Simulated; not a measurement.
Sb₂Pt in space group Pa-3 (No. 205; Pt on 4a, Sb on 8c) at seven volumes, PBE (plane waves, PAW), atoms relaxed at each in a fixed cubic cell. One row is withheld.

| V (Å³/atom) | P (GPa) |
|---|---|
| 21.340 | 12.55 |
| 22.044 | 7.59 |
| 22.747 | 3.46 |
| 23.451 | 0.00 |
| 24.154 | -2.87 |
| 24.858 | ? |
| 25.561 | -7.20 |

Q: Fit the shown pressures and predict the withheld one.

A: Third-order Birch–Murnaghan: P = (3/2)B₀(x^(7/2) − x^(5/2))[1 + (3/4)(B′ − 4)(x − 1)] with x = (V₀/V)^(2/3). Least squares on the six rows gives V₀ = 23.452 Å³/atom, B₀ = 104.4 GPa, B′ = 5.13. At V = 24.858, x = 0.9619 and P = -5.24 GPa. The run itself gave -5.25 GPa.

The cell was relaxed with PBE under the symmetry of its start. The run is not spin-polarised. Scalar-relativistic: spin–orbit coupling is off unless named, which matters more the heavier the elements.

Potentials: the later of the program's two PAW sets.
